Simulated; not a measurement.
## How far is this GePt3 from the hull?

These are results of DFT PBE, scalar-relativistic, plane waves, PAW, not measurements. Settings: cutoff 420 eV, Γ-centred meshes spaced at most about 0.3 Å⁻¹, and about 0.25 Å⁻¹ or finer for metals (2π included), Gaussian smearing. No spin polarisation.

Energies over the elements count from the elements' standard structures at the same level, with no fitted energy shifts.

These are static total energies at zero pressure. Spin–orbit coupling, which can matter for Pt, is left out.

The competitors are the elements and 6 reference phases of this chemical system (from databases or known types: Ge2Pt, Ge2Pt3, Ge3Pt2, GePt, GePt2, GePt3), relaxed at the same level; other known phases may be missing.

The candidate was reached from: random cell.

```yaml
crystal:
  lattice:
    - [2.13469, 1.23246, 4.09971]
    - [-2.13469, 1.23246, 4.09971]
    - [0.00000, -2.46493, 4.09971]
  atoms:
    - { symbol: Ge, position: [0.00000, 0.00000, 0.00000] }
    - { symbol: Pt, position: [0.72890, 0.72890, 0.72890] }
    - { symbol: Pt, position: [0.27110, 0.27110, 0.27110] }
    - { symbol: Pt, position: [0.50000, 0.50000, 0.50000] }
```

Question: Where does it stand against these competitors?

Answer: Not the lowest form: another structure of the same formula lies lower. Its formation energy is -0.100 eV/atom. The lowest competing phase at this composition is this:

| phase | space group | source | share of atoms | ΔE_f (eV/atom) |
| --- | --- | --- | --- | --- |
| GePt3 | C2/m (No. 12) | Materials Project | 1.0000 | -0.317 |

The candidate lies 0.22 eV/atom above this phase. The candidate matches no cell in the subsets of the Crystallography Open Database and the Materials Project at hand. The margin is far too high for a likely synthesis.
